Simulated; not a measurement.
ThRh2, relaxed from a MoPt2-type start to space group I4/mmm (read at 0.02 Å)

The computed numbers are results of PBEsol, scalar-relativistic (no spin polarisation) in a plane-wave PAW code at 420 eV, 12×12×12 k-mesh, Gaussian smearing of 0.05 eV; PAW files: the program's generated set soft_2.

```
Th Rh
1.0
    -1.81997    1.81997    4.16925
     1.81997   -1.81997    4.16925
     1.81997    1.81997   -4.16925
Th Rh
1 2
Direct
  0.00000 0.00000 0.00000
  0.67107 0.67107 0.00000
  0.32893 0.32893 0.00000
```

This is a trial structure; measured cells of the compound in the Crystallography Open Database are in space group P63/mmc.

The cell is relaxed to zero pressure at this level.

The cell has space group I4/mmm (read at 0.01 Å). In it the stress is 0.00, 0.00, -0.05, 0.00, 0.00, 0.00 GPa and the largest force component 0.007 eV/Å. Each change below starts from this cell, without further relaxation. Stress is in GPa, positive in compression, in the order xx, yy, zz, yz, xz, xy; energies are counted from the cell above and are free energies with the smearing's entropy, which match forces and stress in a metal.

What happens when atom 3 (Rh) is moved by 0.20 Å along z?

The energy changes by 119.6 meV per cell, and the force on it along the shift is -1.291 eV/Å (−F/u = 6.45 eV/Å²). Stress: -0.57, -0.57, 6.50, 0.00, 0.00, 0.00.
```
atom  Fx (eV/Å)     Fy      Fz
 Th1      0.000  0.000   0.377
 Rh2      0.000  0.000   0.913
 Rh3      0.000  0.000  -1.291
```

What stress follows from an engineering strain of -2 % in yz, atoms carried along?

0.02, 0.01, 0.02, 0.34, 0.00, 0.00 GPa; the energy changes by 1.2 meV per cell.
```tsv
atom	Fx (eV/Å)	Fy	Fz
Th1	0.000	0.000	0.000
Rh2	0.000	-0.080	0.008
Rh3	0.000	0.080	-0.008
```
The change of the stress over the strain gives a clamped-atom stiffness of about 16.9 GPa for this component.
In a harmonic crystal the energy would rise by V(½Cε² − σ₀ε), with σ₀ the stress of the unstrained cell, = 1.2 meV, which matches.

Scalar-relativistic only: spin–orbit splittings of the heavy atoms' levels are missing.

Cost: 3 timed runs behind this (PBEsol single point; inputs of 3 atoms) needed 5.1 to 9.8 s of wall time each, on 4 threads (processor not recorded). The program was a development build.
